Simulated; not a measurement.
# How far is this Ge3Pd from the hull?

All numbers below come from DFT PBE, scalar-relativistic, plane waves, PAW. Settings: cutoff 420 eV, Γ-centred meshes spaced at most about 0.3 Å⁻¹, and about 0.25 Å⁻¹ or finer for metals (2π included), Gaussian smearing. No spin polarisation.

The zero of energy is the elements' standard structures at the same level; no fitted shifts are applied.

All energies are static (0 K, no zero-point motion).

The competitors are the elements and 5 reference phases of this chemical system (from databases or known types: Ge8Pd21, GePd, GePd2, GePd3, GePd5), relaxed at the same level; other known phases may be missing.

The candidate was reached from: random cell.

```cif
data_structure
_symmetry_space_group_name_H-M 'P4mm'
_symmetry_Int_Tables_number 99
_cell_length_a 4.1273
_cell_length_b 4.1273
_cell_length_c 4.2748
_cell_angle_alpha 90.000
_cell_angle_beta 90.000
_cell_angle_gamma 90.000
_cell_volume 72.82
loop_
_atom_site_label
_atom_site_type_symbol
_atom_site_symmetry_multiplicity
_atom_site_Wyckoff_symbol
_atom_site_fract_x
_atom_site_fract_y
_atom_site_fract_z
_atom_site_occupancy
Ge1 Ge 2 c 0.50000 0.00000 0.11504 1
Ge2 Ge 1 a 0.00000 0.00000 0.66217 1
Pd1 Pd 1 b 0.50000 0.50000 0.51305 1
```

Question: Into what would it decompose?

Answer: Its formation energy is 0.061 eV/atom. The lowest competing mixture at this composition is this:

```json
{"phase": "Ge", "space group": "-", "source": "element", "share of atoms": "0.5000", "ΔE_f (eV/atom)": "-0.0032"}
{"phase": "GePd", "space group": "Pnma (No. 62)", "source": "Materials Project", "share of atoms": "0.5000", "ΔE_f (eV/atom)": "-0.456"}
```

The lowest database cell of Ge (-0.0032) lies slightly below the reference, hence the non-zero entry.

The mixture lies at -0.230 eV/atom, and the candidate lies 0.29 eV/atom above it. The guess has relaxed into a known cell: it matches a Materials Project cell. A listed cell this far over the hull points to a high-pressure or hypothetical entry, or to an error of the functional.
